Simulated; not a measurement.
AlSiCN:
```cif
data_C2Al2N2Si2
_chemical_formula_sum 'Al2 N2 Si2 C2'
_space_group_name_H-M_alt 'P3m1'
_space_group_IT_number 156
_space_group_name_Hall 'P 3 -2"'
_cell_length_a 3.12580
_cell_length_b 3.12580
_cell_length_c 9.97259
_cell_angle_alpha 90.000
_cell_angle_beta 90.000
_cell_angle_gamma 120.000
loop_
_atom_site_label
_atom_site_type_symbol
_atom_site_symmetry_multiplicity
_atom_site_Wyckoff_symbol
_atom_site_fract_x
_atom_site_fract_y
_atom_site_fract_z
_atom_site_occupancy
Al1 Al 1 b 0.33333 0.66667 0.99583 1
N1 N 1 b 0.33333 0.66667 0.19749 1
Al2 Al 1 c 0.66667 0.33333 0.23557 1
N2 N 1 c 0.66667 0.33333 0.44034 1
Si1 Si 1 b 0.33333 0.66667 0.50388 1
C1 C 1 b 0.33333 0.66667 0.68499 1
Si2 Si 1 c 0.66667 0.33333 0.75763 1
C2 C 1 c 0.66667 0.33333 0.93693 1
```

Relaxed with PBEsol.

### Question
Which orbitals make up the states near the Fermi level in PBEsol (plane waves, PAW)?

### Answer
Within 0.5 eV of the Fermi level: C 2p 46 %, Si 3p 23 %, N 2s 8 %, Si 3s 7 %, outside the projected shells 6 %. Projections are on Löwdin-orthogonalised atomic valence shells; empty p or d shells of many metals are not among them.

### Question
Tabulate the density of states.

### Answer
States/eV per cell of 8 atoms, in 0.25 eV bins, energy from the Fermi level.

```
E (eV)  total  N 2p  C 2p  Si 3p
------  -----  ----  ----  -----
-7.85    2.29  1.15  0.25   0.30
-7.60    1.97  0.88  0.31   0.24
-7.35    2.46  1.07  0.43   0.33
-7.10    2.41  1.15  0.37   0.35
-6.85    2.73  1.37  0.41   0.41
-6.60    4.00  1.78  0.78   0.56
-6.35    3.31  1.50  0.67   0.47
-6.10    2.76  1.27  0.62   0.35
-5.85    3.11  1.40  0.76   0.36
-5.60    2.76  1.07  0.78   0.32
-5.35    3.24  1.36  0.85   0.33
-5.10    3.63  1.66  0.90   0.34
-4.85    3.03  1.54  0.67   0.26
-4.60    4.03  2.19  0.84   0.33
-4.35    3.47  2.05  0.66   0.25
-4.10    2.64  1.46  0.62   0.24
-3.85    2.44  1.21  0.72   0.24
-3.60    3.91  1.17  1.77   0.39
-3.35    2.52  0.51  1.36   0.27
-3.10    2.28  0.39  1.28   0.30
-2.85    4.89  0.80  2.73   0.68
-2.60    3.57  0.68  2.01   0.40
-2.35    2.36  0.37  1.44   0.21
-2.10    1.51  0.14  1.02   0.10
-1.85    0.87  0.05  0.60   0.02
-1.60    0.88  0.03  0.63   0.01
-1.35    0.95  0.03  0.70   0.02
-1.10    1.21  0.03  0.93   0.02
-0.85    1.34  0.02  1.06   0.02
-0.60    0.92  0.01  0.75   0.02
-0.35    0.79  0.01  0.66   0.02
-0.10    1.11  0.03  0.61   0.21
0.15     0.97  0.05  0.31   0.30
0.40     0.77  0.06  0.03   0.33
0.65     0.85  0.08  0.03   0.36
0.90     1.04  0.11  0.04   0.44
1.15     1.34  0.16  0.05   0.57
1.40     1.43  0.22  0.05   0.66
1.65     0.98  0.16  0.03   0.46
1.90     0.51  0.08  0.02   0.25
2.15     0.34  0.01  0.01   0.08
2.40     0.97  0.05  0.05   0.24
2.65     2.30  0.20  0.15   0.58
2.90     3.14  0.33  0.17   0.90
3.15     3.18  0.32  0.18   0.82
3.40     1.80  0.17  0.14   0.44
3.65     3.65  0.34  0.21   0.64
3.90     4.53  0.50  0.30   0.92
4.15     2.50  0.28  0.17   0.62
4.40     2.77  0.28  0.18   0.83
4.65     3.42  0.37  0.22   0.91
```

The start of the workflow was typed in or built on a structure type; the Crystallography Open Database copy checked does not list it. Whether it is the stable phase at ambient conditions was not checked. Symmetry was held in the PBEsol relaxation; of distortions, only those at the zone centre were tested.

Potentials: the earlier of the program's two PAW sets. The files were generated under PBE; for other functionals the program regenerates the frozen cores, and for LDA and PBEsol the local potential too.
